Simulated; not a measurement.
## ThSi$_{2}$Pt$_{2}$: reading a single point

```yaml
crystal:
  lattice:
    - [0.00000, 4.31886, 0.00000]
    - [4.31886, 0.00000, 0.00000]
    - [2.15943, 2.15943, -4.96551]
  atoms:
    - { symbol: Si, position: [0.37500, 0.37500, 0.25000] }
    - { symbol: Si, position: [0.62500, 0.62500, 0.75000] }
    - { symbol: Pt, position: [0.75000, 0.25000, 0.50000] }
    - { symbol: Pt, position: [0.25000, 0.75000, 0.50000] }
    - { symbol: Th, position: [0.00000, 0.00000, 0.00000] }
```

The numbers come from plane-wave PAW DFT: r2SCAN, no spin polarisation, 500 eV, 9×9×9 Γ-centred k points, fermi-dirac occupations (width 0.1 eV). Nothing was relaxed.

Is the cell too large or too small?

The pressure is -4.0 GPa (compression positive), so with the atoms held at these fractions the cell would first shrink.

What is the formation energy?

-1.07 eV an atom against the elements' usual phases (free molecules for gases, crystals otherwise, with no correction for O₂ or N₂), so it is bound against them; other compounds may still compete. Relaxing would lower it.

Is there a gap?

It is a metal, with about 2.4 states/eV a cell as the mean within 0.25 eV of the Fermi level, mostly Pt d (30 %), Th d (23 %) and Si p (23 %).

Where is the largest force?

The largest is on Si1 (and as large on other atoms): 0.40 eV/Å, components (0.00, 0.00, 0.40). It makes 0° with the line to a nearest neighbour, Si2 at 2.48 Å, pointing towards it.

Give the Bader charges.

Bader charges in e: Th +1.97, Si +0.32, Pt -1.31. In the mean Th gives up most and Pt takes most.

Origin: a database entry at a rescaled volume.

The run behind this (5 atoms in its input) took 52 s of wall time on one thread (processor not recorded). The program was a development build.
